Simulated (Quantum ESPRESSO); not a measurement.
# Electric field gradients in Tl₄Br₃Cl (changed cell)

```yaml
crystal:
  lattice:
    - [6.70356, 0.00000, 0.00000]
    - [0.00000, 6.70356, 0.00000]
    - [0.00000, 0.00000, 6.70356]
  atoms:
    - { symbol: Tl, position: [0.00000, 0.00000, 0.00000] }
    - { symbol: Cl, position: [0.50000, 0.00000, 0.00000] }
    - { symbol: Tl, position: [0.00000, 0.50000, 0.50000] }
    - { symbol: Br, position: [0.50000, 0.50000, 0.50000] }
    - { symbol: Tl, position: [0.50000, 0.00000, 0.50000] }
    - { symbol: Br, position: [0.00000, 0.00000, 0.50000] }
    - { symbol: Tl, position: [0.50000, 0.50000, 0.00000] }
    - { symbol: Br, position: [0.00000, 0.50000, 0.00000] }
```
The cell was made here from a computed Materials Project entry: one of 4 Br replaced by Cl, cell and atoms relaxed (PBE without dispersion, pw.x of a modified build of Quantum ESPRESSO, symmetry kept). The parent is TlBr in Fm-3m; whether this form has been observed was not checked. The swapped cell is a model, not a known phase. Stability against distortions was not tested.

Computed: field gradients by a PBE PAW density (pw.x of Quantum ESPRESSO, JTH datasets) with the all-electron reconstruction of Petrilli and co-workers, 25 Ha, k-mesh 4×4×4 through Γ.

```
site                 site symmetry  Vzz (10²¹ V/m²)   η_Q       ∣C_Q∣ (MHz)
-------------------  -------------  ---------------  ----  ----------------
Tl1 (atoms 1, 5, 7)          4/mmm             4.29  0.00                 –
Cl (atom 2)                   m-3m                0     –          0 (³⁵Cl)
Tl2 (atom 3)                  m-3m                0     –                 –
Br (atoms 4, 6, 8)           4/mmm        under 0.2     –  under 1.5 (⁷⁹Br)
```

Quadrupole moments taken as inputs (sizes, barn, from the tables of PySCF and pymatgen): ³⁵Cl 0.0817, ⁷⁹Br 0.313.

Convention: |Vzz| is the largest principal value, η_Q = (Vxx − Vyy)/Vzz, |C_Q| = |eQVzz/h|. Cores are frozen. Tl had no test against all-electron runs. Spin–orbit coupling is left out, a limit on Tl. The structure is static (0 K, no zero-point motion).
